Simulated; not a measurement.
The calculation used an electronic-structure code, DFT PBE, scalar-relativistic, plane waves, PAW. All cells share a 420 eV cutoff and Γ-centred k meshes spaced at most about 0.3 Å⁻¹ (about 0.25 or finer for metals, 2π included). Collinear spin in cells that started with moments and kept them past the coarse steps, no spin elsewhere.

All energies are static (0 K, no zero-point motion). All come from trial cells, and lower structures may exist.

Question: Order these relaxed structures of CuNiO2 by energy, lowest first, with the energy over the lowest of them.
A.

```xyz
4
Lattice="2.6206 0.0000 0.0000 0.0000 2.6206 0.0000 0.0000 0.0000 5.2804" Properties=species:S:1:pos:R:3 pbc="T T T"
Cu    0.0000    0.0000    2.6402
Ni    0.0000    0.0000    0.0000
O     1.3103    1.3103    1.2340
O     1.3103    1.3103    4.0464
```

B.

```xyz
4
Lattice="3.0258 0.0000 0.0000 -1.5129 2.6204 0.0000 0.0000 0.0000 6.8021" Properties=species:S:1:pos:R:3 pbc="T T T"
Cu    0.0000    0.0000    0.0000
Ni    0.0000    0.0000    3.4011
O     0.0000    0.0000    5.0709
O     0.0000    0.0000    1.7312
```

C.

```xyz
4
Lattice="2.9220 0.0000 0.0000 -1.4610 2.5305 0.0000 0.0000 0.0000 5.1307" Properties=species:S:1:pos:R:3 pbc="T T T"
Cu    0.0000    0.0000    2.5654
Ni    0.0000    0.0000    0.0000
O     1.4610    0.8435    3.9890
O     0.0000    1.6870    1.1418
```

D.

```xyz
4
Lattice="2.7300 0.0000 0.0000 0.0000 2.7300 0.0000 0.0000 0.0000 7.2029" Properties=species:S:1:pos:R:3 pbc="T T T"
Cu    1.3650    1.3650    3.6014
Ni    1.3650    1.3650    0.0000
O     0.0000    0.0000    3.6014
O     0.0000    0.0000    0.0000
```

Answer: C (0 meV/atom), D (60 meV/atom), B (314 meV/atom), A (477 meV/atom). Forms: C P-3m1, moments up to 1.0 μB; D P4/mmm, moments up to 0.9 μB; B P6/mmm, no spin; A Cu and Ni ordered on caesium chloride sites, P4/mmm, moments up to 1.4 μB. Counting O atoms around Cu and Ni (those within 1.25 times the shortest such distance or 1.15 times the sum of covalent radii, 1.27 where that leaves under three): C has Cu 6, Ni 6; D has Cu 4, Ni 4; B has Cu 2, Ni 2; A has Cu 8, Ni 8.

Weakly bound directions are ill-defined at this level, which has no dispersion term (P4/mmm at 13.4 Å³/atom), and this can change margins and order among such cells. In such compounds of Cu and Ni a zero gap at this level may well be an artefact, since no Hubbard U is applied. In P6/mmm an odd number of electrons in the primitive cell allows no gap without spin; a larger cell or a magnetic state could open one. The magnetic state reached may not be the lowest. Trial moments died out on the coarse mesh in P6/mmm; another magnetic start might hold. Cells relaxed within their symmetry can be saddle points. Some types were kept out of the candidates beforehand, so the set may lack a known form.

Wall time of the runs with 4 atoms in the input, where recorded: PBE single point, 15 s; PBE cell relaxation (4 runs), 2.4 to 19 min each. They ran on one thread of Intel Xeon at 2.5 GHz (Skylake/Cascade Lake). Launch command: `dft run input.yaml --threads 1 --pin off --max-ram 2560MiB --backend cpu --events-out ev --progress --plain --runs-dir out`. The times give a sense of scale, and aren't a controlled comparison. The hosts were shared with other jobs. The program was a development build.
